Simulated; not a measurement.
Input and command of a calculation (plane waves; scalar-relativistic PAW potentials unless the input names others):

```yaml
crystal:
  lattice:
    - [4.5400319563, 0.0, 0.0]
    - [-2.2700159781, 3.9317830081, 0.0]
    - [0.0, 0.0, 5.327652978]
  atoms:
    - { symbol: ta, position: [0.0, 0.0, 0.0] }
    - { symbol: Ta, position: [0.0, 0.0, 0.5] }
    - { symbol: Si, position: [0.3333333333, 0.6666666667, 0.75] }
    - { symbol: Si, position: [0.6666666667, 0.3333333333, 0.25] }
    - { symbol: As, position: [0.3333333333, 0.6666666667, 0.25] }
    - { symbol: As, position: [0.6666666667, 0.3333333333, 0.75] }
basis:
  ecutwfc: 420
kpoints:
  mp_grid: { grid: [12, 12, 8] }
hamiltonian:
  xc: pbesol
scf:
  occupations: { method: gaussian, width: 0.1 }
  max_iter: 75
output:
  forces: true
  eigenvalues: true
  stress: true
relax:
  adjacent_minimum: "off"
  f_tol: 0.01
  max_steps: 80
  cell: { stress_tol: 0.05 }
```

```bash
dft run input.yaml --threads 1 --pin off --max-ram 2560MiB --backend cpu --events-out ev --progress --plain --runs-dir out
```

Problem. What will the program do with this input?

Solution. The program refuses it, because of an unknown element (crystal.atoms[0].symbol: "Ta" → "ta"). With the sound run's settings it is accepted.

Abridged log:
```
Error: YAML parse error: error: line 7 column 17: `ta` is not an element symbol (H … Og, case-exact)
 --> <input>:7:17
  |
5 |     - [0.0, 0.0, 5.327652978]
6 |   atoms:
7 |     - { symbol: ta, position: [0.0, 0.0, 0.0] }
  |                 ^ `ta` is not an element symbol (H … Og, case-exact)
8 |     - { symbol: Ta, position: [0.0, 0.0, 0.5] }
9 |     - { symbol: Si, position: [0.3333333333, 0.6666666667, 0.75] }
  |
```